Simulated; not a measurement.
Cs$_{2}$HgF$_{4}$:
Space group I4/mmm (No. 139); a = b = 4.646 Å, c = 14.507 Å, α = β = γ = 90.00°

| atom | site | symmetry | x | y | z |
|---|---|---|---|---|---|
| Cs | 4e | 4mm | 0.0000 | 0.0000 | 0.3568 |
| Hg | 2a | 4/mmm | 0.0000 | 0.0000 | 0.0000 |
| F | 4e | 4mm | 0.0000 | 0.0000 | 0.1545 |
| F | 4c | mmm. | 0.0000 | 0.5000 | 0.0000 |
(The calculation used a cell of 7 atoms; values per cell refer to that cell.)

Relaxed at zero pressure with DFT-r²SCAN with PAW potentials.

Problem. The volume is lowered by 3 % and shape and atoms relax at that volume. What pressure results, and how do the axes share the change?

Solution. 1.1 GPa; a -1.2 %, b -1.2 %, c -0.6 %; the energy rises by 2 meV/atom.

Problem. The gap sampled on the k-mesh is 2.59 eV before. And after?

Solution. 2.51 eV.

Problem. Give the new structure.

Solution. 
Space group I4/mmm (No. 139); a = 4.590 Å, b = 4.590 Å, c = 14.413 Å, α = 90.00°, β = 90.00°, γ = 90.00°

```tsv
atom	site	symmetry	x	y	z
Cs	4e	4mm	0.0000	0.0000	0.3558
Hg	2a	4/mmm	0.0000	0.0000	0.0000
F	4e	4mm	0.0000	0.0000	0.1560
F	4c	mmm.	0.0000	0.5000	0.0000
```

The phase is kept; no other phase was compared at this pressure.

The workflow started from a Materials Project entry (that database holds measured and hypothetical structures alike); the Crystallography Open Database copy checked does not list it. Its standing as an ambient phase is unchecked. The r²SCAN relaxation kept the symmetry of its start; whether a distortion lowers the energy is not shown. Scalar-relativistic: spin–orbit coupling is off unless named, which matters more the heavier the elements.

Potentials: the later of the program's two PAW sets.
